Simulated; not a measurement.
# Settings compared: Be$_{2}$Sb

input.yaml:

```yaml
crystal:
  lattice:
    - [3.707206, 0.0, 0.0]
    - [0.0, 3.707206, 0.0]
    - [0.0, 0.0, 5.656461]
  atoms:
    - { symbol: Be, position: [0.0, 0.0, 0.0] }
    - { symbol: Be, position: [0.5, 0.5, 0.0] }
    - { symbol: Be, position: [0.0, 0.5, 0.27] }
    - { symbol: Be, position: [0.5, 0.0, 0.73] }
    - { symbol: Sb, position: [0.0, 0.5, 0.7] }
    - { symbol: Sb, position: [0.5, 0.0, 0.3] }
  symmetry: { tolerance: 0.0003 }
kpoints:
  mp_grid: { grid: [5, 5, 3], shift: [0, 0, 0] }
magnetization:
  spin_polarized: false
scf:
  occupations: { method: fermi_dirac, width: 0.0317 }
hamiltonian:
  pseudopotentials: { kind: paw }
  xc: pbesol
basis:
  ecutwfc: 420
output:
  forces: true
  stress: true
  eigenvalues: true
```

Run with:

```bash
dft run input.yaml --threads 1 --pin off --max-ram 2560MiB --backend cpu --events-out ev --progress --plain --runs-dir out
```

Origin of the cell: a known structure type with other elements, at an estimated volume, so it need not be a known compound.

Output of this run (shortened):

```
SCF iter   1: F=—  HF=-13174.393232 eV  Δρ=4.44e-3  dr2=1.70e-2  defer=1
SCF iter   2: F=—  HF=-13174.387273 eV  Δρ=2.67e-3  dr2=4.12e-3  defer=7
SCF iter   3: F=—  HF=-13174.386240 eV  Δρ=6.04e-4  dr2=2.81e-4  defer=7
SCF iter   4: F=—  HF=-13174.386117 eV  Δρ=2.15e-4  dr2=2.80e-5  defer=7
SCF iter   5: F=—  HF=-13174.386094 eV  Δρ=3.43e-5  dr2=7.36e-7  defer=7
SCF iter   6: F=-13174.386093 eV  HF=-13174.386093 eV  Δρ=5.96e-6  dr2=2.63e-8
SCF 1 converged in 6 iterations: F = -13174.386093 eV  dr2 = 2.63e-8
SCF converged after 6 iterations
Free energy (F): -13174.386093 eV
Harris-Foulkes:  -13174.386093 eV  (|F-HF|=1.87e-8)
Internal energy: -13174.382704 eV  (E = F + TS)
E sigma→0 (E₀):  -13174.384399 eV
Entropy (-TS):   -0.003390 eV (-0.565 meV/atom)
Fermi energy:    12.227095 eV
--- Per-component energies (eV) ---
  E_band       = -226.863489
  E_kinetic    = 504.302495
  E_local      = -3119.429188  (includes V_loc(G=0)·N_el)
  E_nonlocal   = 750.318415
  E_hartree    = 1459.390749
  E_xc         = -356.748408
  E_vxc        = -281.043908  (∫ρ·V_xc dr)
  E_paw        = -9231.792200  (= ΣΔE_a)
  E_vpaw       = -999.795496  (= ΣTr[D̂ρ^β])
  E_aug_tail   = -0.000006  (compensation charges beyond the density's cutoff)
  E_ewald      = -3181.126401
  E_core_change = 0.701839  (= ΣΔE_core)
  E_smearing   = -0.003390  (= −TS)
  Σ components = -13174.386093   (vs F -13174.386093, Δ=0.00e0)
--- Forces (eV/Å), atoms counted from 1 ---
  atom   1  Be     0.000000     0.000000     0.000000
  atom   2  Be     0.000000     0.000000     0.000000
  atom   3  Be     0.000000     0.000000    -0.561923
  atom   4  Be     0.000000     0.000000     0.561923
  atom   5  Sb     0.000000     0.000000    -0.519547
  atom   6  Sb     0.000000     0.000000     0.519547
  max |Σ_I F_I| component: 1.11e-16 eV/Å
--- Stress (GPa, compression-positive) ---
       11.758330       0.000000       0.000000
        0.000000      11.758330       0.000000
        0.000000       0.000000      15.771396
  P = ⅓ Tr σ = 13.0960 GPa (130.960 kbar)
```

The same input was run again with these changes:

1. `scf.occupations.method` fermi_dirac → gaussian; `scf.occupations.width` 0.0317 → 0.001; `hamiltonian.xc` pbesol → rpbe
2. `scf.occupations.width` 0.0317 → default; `scf.occupations.method` fermi_dirac → tetrahedron_uncorrected
3. `scf.occupations.method` fermi_dirac → gaussian; `scf.occupations.width` 0.0317 → 0.15; `magnetization` { spin_polarized: false } → { spin_polarized: true } (starts: random); typed moments: Be1 -0.5, Be2 -1, Be3 -4, Be4 2, Sb5 1, Sb6 -1
4. `scf.max_iter` default → 3

```json
{"run": "base", "end": "converged", "SCF iterations": "6", "P (GPa)": "13.10", "max force component (eV/Å)": "0.562", "moment (μB)": "–", "ΔE(σ→0) (meV/atom)": "0"}
{"run": "1", "end": "converged", "SCF iterations": "6", "P (GPa)": "17.92", "max force component (eV/Å)": "0.651", "moment (μB)": "–", "ΔE(σ→0) (meV/atom)": "–"}
{"run": "2", "end": "converged", "SCF iterations": "8", "P (GPa)": "13.25", "max force component (eV/Å)": "0.791", "moment (μB)": "–", "ΔE(σ→0) (meV/atom)": "41.76"}
{"run": "3", "end": "converged", "SCF iterations": "14", "P (GPa)": "13.10", "max force component (eV/Å)": "0.582", "moment (μB)": "0.00", "ΔE(σ→0) (meV/atom)": "0.41"}
{"run": "4", "end": "SCF not converged", "SCF iterations": "3", "P (GPa)": "–", "max force component (eV/Å)": "–", "moment (μB)": "–", "ΔE(σ→0) (meV/atom)": "–"}
```

Energies are compared only where functional, datasets, charge and starting cell are the same.

Caveats of the base run: no spin-orbit coupling, though heavy elements are present; the k mesh is coarse if the cell is a metal.

Run 1: forces of this functional can be a tenth off on datasets made under PBE.
Run 3: a starting moment was lost.

The base run ran for 1.6 s of wall time on 1 CPU thread(s) of a shared host, from the program's own first density.
